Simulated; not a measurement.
GaSe in space group R3m (No. 160; Ga on 3a, Ga on 3a, Se on 3a, Se on 3a), PBE (plane waves, PAW), all energies at zero smearing, with the estimated change up to a 700 eV cutoff added, with one set of potentials and settings (totals compare only within such a set). Cell of 4 atoms (2 Ga, 2 Se): -18506.580 eV.

```csv
element,reference phase,E (eV/atom)
Ga,"Cmce, 4 atoms in the cell",-3783.0209
Se,"P3_121, 3 atoms in the cell",-5469.0798
```

Formation energy per atom, worked out: (-18506.580 − 2×(-3783.0209) − 2×(-5469.0798))/4 = -0.595 eV/atom (-57 kJ per mol of atoms), at 0 K, without zero-point energy or fitted corrections.

The first step of the workflow began from a Materials Project structure, measured or hypothetical; the Crystallography Open Database copy checked does not list it. It is not the phase usual at ambient conditions (space group No. 194). The PBE relaxation kept the symmetry of its start; whether a distortion lowers the energy is not shown. A crystal of weakly bound layers computed without a dispersion correction: the cell and the soft elastic constants depend strongly on that. The references are the lowest solids computed at this level, not always the standard phases.

Potentials: the later of the program's two PAW sets.
